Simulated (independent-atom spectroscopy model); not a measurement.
# NaNd₃PtO₇: ion backscattering

Material: NaNd₃PtO₇, density 7.496 g/cm³ (from a DFT-relaxed cell). Calculated for a thin film: kinematic factor at the mean atomic weight, Rutherford cross section in the laboratory frame with L'Ecuyer screening, area = atoms × cross section. Energy loss, isotope splitting and nuclear resonances are left out, resolution is ideal, and atoms about as light as the ion give no peak.

Conditions: 2 MeV ⁴He ions, scattering angle 170°.

| energy (keV) | assignment | relative intensity | kinematic factor | cross section (b/sr) |
| --- | --- | --- | --- | --- |
| 725 | O | 3.7 | 0.3625 | 0.0741 |
| 995 | Na | 1.1 | 0.4974 | 0.150 |
| 1791 | Nd | 100.0 | 0.8957 | 4.67 |
| 1844 | Pt | 56.1 | 0.9218 | 7.87 |

Question: How do the shares of the listed intensity compare with the atomic fractions?

Answer: Nd: 62.2 % of the intensity, 25.0 % of the atoms; Pt: 34.9 % of the intensity, 8.3 % of the atoms; O: 2.3 % of the intensity, 58.3 % of the atoms; Na: 0.7 % of the intensity, 8.3 % of the atoms. The Rutherford cross section grows roughly as Z².
